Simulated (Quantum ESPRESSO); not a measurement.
## Electric field gradients in Li₃ClO

```
Li3ClO
1.0
    3.90834     0.00000     0.00000
    0.00000     3.90834     0.00000
    0.00000     0.00000     3.90834
Li Cl O
3 1 1
Cartesian
  0.00000   1.95417   1.95417
  1.95417   0.00000   1.95417
  1.95417   1.95417   0.00000
  0.00000   0.00000   0.00000
  1.95417   1.95417   1.95417
```
The cell comes from the Materials Project (a computed structure). It is Li3ClO in Pm-3m; whether this form has been observed was not checked. Stability against distortions was not tested.

Computed: field gradients by a PBE PAW density (pw.x of a modified build of Quantum ESPRESSO, JTH datasets) with the all-electron reconstruction of Petrilli and co-workers, 25 Ha, k-mesh 6×6×6 through Γ.

```tsv
site	site symmetry	Vzz (10²¹ V/m²)	η_Q	∣C_Q∣ (MHz)
Li (atoms 1, 2, 3)	4/mmm	-0.66	0.00	0.64 (⁷Li)
Cl (atom 4)	m-3m	0	–	0 (³⁵Cl)
O (atom 5)	m-3m	0	–	0 (¹⁷O)
```

Quadrupole moments taken as inputs (sizes, barn, from the tables of PySCF and pymatgen): ⁷Li 0.0401, ³⁵Cl 0.0817, ¹⁷O 0.0256.

Convention: |Vzz| is the largest principal value, η_Q = (Vxx − Vyy)/Vzz, |C_Q| = |eQVzz/h|. Cores are frozen. Against all-electron runs on small test molecules, this scheme's |Vzz| missed by +6 % on Li. The structure is static (0 K, no zero-point motion).
